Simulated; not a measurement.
Data sheet: Nb6Co16Ge7 (DFT)

Nb6Co16Ge7:
```xyz
29
Lattice="0.0000 5.6533 5.6533 5.6533 0.0000 5.6533 5.6533 5.6533 0.0000" Properties=species:S:1:pos:R:3 pbc="T T T"
Nb     3.3481     5.6533     5.6533
Nb     7.9584     5.6533     5.6533
Nb     5.6533     3.3481     5.6533
Nb     5.6533     7.9584     5.6533
Nb     5.6533     5.6533     3.3481
Nb     5.6533     5.6533     7.9584
Co     4.3000     4.3000     1.3532
Co     7.0065     7.0065     9.9533
Co     7.0065     9.9533     7.0065
Co     4.3000     1.3532     4.3000
Co     1.3532     1.3532     1.3532
Co     9.9533     9.9533     9.9533
Co     9.9533     7.0065     7.0065
Co     1.3532     4.3000     4.3000
Co     9.4135     7.5462     9.4135
Co     1.8930     3.7603     1.8930
Co     3.7603     3.7603     3.7603
Co     7.5462     7.5462     7.5462
Co     7.5462     9.4135     9.4135
Co     3.7603     1.8930     1.8930
Co     1.8930     1.8930     3.7603
Co     9.4135     9.4135     7.5462
Ge     2.8266     0.0000     2.8266
Ge     0.0000     2.8266     2.8266
Ge     2.8266     5.6533     2.8266
Ge     5.6533     2.8266     2.8266
Ge     2.8266     2.8266     0.0000
Ge     2.8266     2.8266     5.6533
Ge     0.0000     0.0000     0.0000
```
The run is spin-polarised; directions of the spins, atom by atom: 0 0 0 0 0 0 ↓ ↓ ↓ ↓ ↓ ↓ ↓ ↓ ↓ ↓ ↓ ↓ ↓ ↓ ↓ ↓ 0 0 0 0 0 0 0. Here 0 marks a small or no moment: each Nb carries about 0.15 μB, opposite to Co.

Space group Fm-3m (No. 225); conventional cell a = 11.307 Å, b = 11.307 Å, c = 11.307 Å, α = 90.00°, β = 90.00°, γ = 90.00°.

Method: r²SCAN in a plane-wave PAW code. Structure relaxed to zero pressure with the same functional. Other levels are named where they apply.

Cell and energy:

| Property | Result |
|---|---|
| Volume per atom | 12.46 Å³ |
| Density | 9.23 g/cm³ |
| Formation energy from the elements (no fitted shifts) | -0.19 eV/atom |

Electronic structure:

| Quantity | Value |
|---|---|
| Electronic character | metallic (no gap) |
| Density of states at the Fermi level | 0.49 states/eV per atom (mean over ±0.08 eV) |

Magnetism:

| Quantity | Value |
|---|---|
| Magnetic order | ferromagnetic |
| Net moment | 0.29 μB per atom |

The workflow started from a Materials Project entry (that database holds measured and hypothetical structures alike); the Crystallography Open Database copy checked does not list it. Whether it is the stable phase at ambient conditions was not checked. The cell was relaxed with r²SCAN under the symmetry of its start; its stability against distortions is not shown here. The final state is ferromagnetic. Both collinear starts tried ended in this same state, so no other magnetic order was compared, and it is not a proven ground state. Other orbital occupations within this spin state were not tried. For itinerant 3d metals, meta-GGAs of the SCAN family and hybrids are commonly reported to give too large moments. The references are the lowest solids computed at this level, not always the standard phases. Spin–orbit coupling is left out wherever it is not named.

Potentials: the later of the program's two PAW sets.
